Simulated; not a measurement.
**K3ScBr6 in 6 trial structures**

K3ScBr6 was placed in 6 structures, taken from a database of computed structures, borrowed from other compounds or built from prototypes, and relaxed with PBEsol and then r2SCAN+rVV10, symmetry kept. Energies are static, from a final single point; gaps are the least over its mesh and special points. Computed values for non-magnetic cells; some structures come from databases, others from prototypes and may be hypothetical.

```
                         start  ends in  volume (Å³/atom)  energy, r2SCAN+rVV10 (meV/atom)  gap, r2SCAN+rVV10 (eV)  shaken (PBEsol)
          Sm3AuO6 type (No. 2)     C2/m             32.20                               44                    1.95       not tested
         Li3ErBr6 type (No. 5)       C2             36.79                               21                    3.84       not tested
         Cs3YF6 type (No. 139)   I4/mmm             41.76                              135                    3.66       not tested
         K3RuF6 type (No. 139)    Fm-3m             35.95                               56                    3.70       not tested
       Na3GdBr6 type (No. 146)       R3             34.71                                0                    3.88       not tested
database cell Fm-3m (10 atoms)    Fm-3m             35.95                               56                    3.70       not tested
```
Energies count from the lowest cell; the last column tells what a randomly displaced small cell does when relaxed without symmetry, which tests only the distortions that fit it.

Of the symmetric cells the lowest is the one started from Na3GdBr6 type (No. 146), which ends in R3 (No. 146), 21 meV an atom below the next (Li3ErBr6 type (No. 5)). Other structures, not tried here, could lie lower.

The start from database cell Fm-3m (10 atoms) relaxes into the same structure as K3RuF6 type (No. 139).

The cells in order of energy (the first three):
- Na3GdBr6 type (No. 146): R3, 34.71 Å³ an atom. Around K lie 6 Br at 3.22–3.47 Å; around K lie 6 Br at 3.12–3.20 Å; around K lie 6 Br at 3.27–3.39 Å; around Sc lie 6 Br at 2.65–2.66 Å; around Br lie 1 Sc at 2.65 Å and 3 K at 3.20–3.47 Å; around Br lie 1 Sc at 2.66 Å and 3 K at 3.12–3.39 Å.
- Li3ErBr6 type (No. 5): C2, 36.79 Å³ an atom. K has 6 Br at 3.19–3.24 Å; K has 6 Br at 3.21–3.25 Å; K has 6 Br at 3.24–3.32 Å; Sc has 6 Br at 2.66–2.68 Å; Br has 1 Sc at 2.68 Å and 3 K at 3.21–3.32 Å; Br has 1 Sc at 2.67 Å and 3 K at 3.23–3.25 Å; Br has 1 Sc at 2.66 Å and 3 K at 3.19–3.24 Å.
- Sm3AuO6 type (No. 2): C2/m, 32.20 Å³ an atom. K has 8 Br at 3.19–3.80 Å; K has 6 Br at 3.13–3.33 Å; Sc has 6 Br at 2.57–2.75 Å; Br has 1 Sc at 2.57 Å and 3 K at 3.41–3.47 Å; Br has 5 K at 3.13–3.22 Å; Br has 2 Sc at 2.75 Å and 3 K at 3.33–3.80 Å.

The lowest symmetric cell:
```yaml
crystal:
  lattice:
    - [3.94985, 2.28045, 6.42250]
    - [-3.94985, 2.28045, 6.42250]
    - [0.00000, -4.56089, 6.42250]
  atoms:
    - { symbol: K, position: [0.70499, 0.70499, 0.70499] }
    - { symbol: K, position: [0.48924, 0.48924, 0.48924] }
    - { symbol: K, position: [0.21434, 0.21434, 0.21434] }
    - { symbol: Sc, position: [0.99537, 0.99537, 0.99537] }
    - { symbol: Br, position: [0.67062, 0.86520, 0.22223] }
    - { symbol: Br, position: [0.22223, 0.67062, 0.86520] }
    - { symbol: Br, position: [0.86520, 0.22223, 0.67062] }
    - { symbol: Br, position: [0.11529, 0.79074, 0.32677] }
    - { symbol: Br, position: [0.79074, 0.32677, 0.11529] }
    - { symbol: Br, position: [0.32677, 0.11529, 0.79074] }
```

The runs are scalar-relativistic, without spin-orbit coupling.

Wall-clock times with 10 atoms in the input: r2SCAN+rVV10 single point (6 runs), 18 to 60 s each; PBEsol relaxation (6 runs), 14 s to 2.1 min each; r2SCAN+rVV10 relaxation (6 runs), 48 s to 7.1 min each. They ran on 4 threads of Arm Neoverse V1 or Arm Neoverse V2. Launch command: `dft run input.yaml --threads 4 --pin off --max-ram 4608MiB --backend cpu --events-out ev --progress --plain --runs-dir out`. This isn't a like-for-like benchmark. The hosts were shared, so the times are rough. The program was a development build.
